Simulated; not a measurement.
GaAs:
```
CELL_PARAMETERS angstrom
      0.00000     2.83325     2.83325
      2.83325     0.00000     2.83325
      2.83325     2.83325     0.00000
ATOMIC_POSITIONS crystal
  As 0.75000 0.75000 0.75000
  Ga 0.00000 0.00000 0.00000
```

Relaxed with r²SCAN.

Q: Give charges and volumes of the independent atoms from Bader basins, r²SCAN in a plane-wave PAW code.

A: 

```csv
atom,Bader charge (e),Bader volume (Å³)
As1,-0.76,28.8
Ga2,+0.76,16.7
```

Space group F-43m (zinc blende). The r²SCAN relaxation kept the symmetry of its start.

Potentials: the later of the program's two PAW sets.
